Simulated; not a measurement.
Problem. Free-standing sheets of Y2NO2, M2XT2 MXene (hcp sites)-type layer and P, puckered layer are relaxed with plane-wave PAW r²SCAN+D4. Aligned at the vacuum level, what band offsets and what type of junction result?

Solution. Y2NO2: VBM -6.55, CBM -4.74 eV; P: VBM -5.18, CBM -4.14 eV. Valence offset 1.38 eV (P higher), conduction offset 0.59 eV (Y2NO2 lower): type II (staggered).

Natural alignment of Kohn–Sham levels: no interface dipole, strain or quasiparticle shift.

Spin orders computed, not proven ground states: Y2NO2, M2XT2 MXene (hcp sites)-type layer ferromagnetic. All cells were relaxed under the symmetry of their starts (and spin orders); stability against distortions was not tested throughout. Scalar-relativistic: spin–orbit coupling is off unless named, which matters more the heavier the elements. Constructed layers (a layer type filled with these elements): Y2NO2, M2XT2 MXene (hcp sites)-type layer.

Potentials: the later of the program's two PAW sets.

Edges and masses are those of Kohn–Sham bands, whose gap is no quasiparticle gap.
